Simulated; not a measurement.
Here is the system:

TiSe2:
```cif
data_Se2Ti
_chemical_formula_sum 'Ti1 Se2'
_space_group_name_H-M_alt 'P-3m1'
_space_group_IT_number 164
_space_group_name_Hall '-P 3 2"'
_cell_length_a 3.55998
_cell_length_b 3.55998
_cell_length_c 6.31789
_cell_angle_alpha 90.000
_cell_angle_beta 90.000
_cell_angle_gamma 120.000
loop_
_atom_site_label
_atom_site_type_symbol
_atom_site_symmetry_multiplicity
_atom_site_Wyckoff_symbol
_atom_site_fract_x
_atom_site_fract_y
_atom_site_fract_z
_atom_site_occupancy
Ti1 Ti 1 a 0.00000 0.00000 0.00000 1
Se1 Se 2 d 0.33333 0.66667 0.24033 1
```

This is the r²SCAN-relaxed structure.

### Question
All from r²SCAN (plane waves, PAW), unless another level is named. Estimate the electronic character.

### Answer
metallic (no gap).

### Question
And the density of states at the Fermi level?

### Answer
0.12 states/eV per atom (mean over ±0.08 eV).

### Question
What about the formation energy from the elements (no fitted shifts)?

### Answer
-1.30 eV/atom.

The cell was relaxed with r²SCAN under the symmetry of its start. No spin polarisation was allowed. A crystal of weakly bound layers computed without a dispersion correction: the cell and the soft elastic constants depend strongly on that. The references are the lowest solids computed at this level, not always the standard phases. Spin–orbit coupling is left out wherever it is not named.

Potentials: the later of the program's two PAW sets.
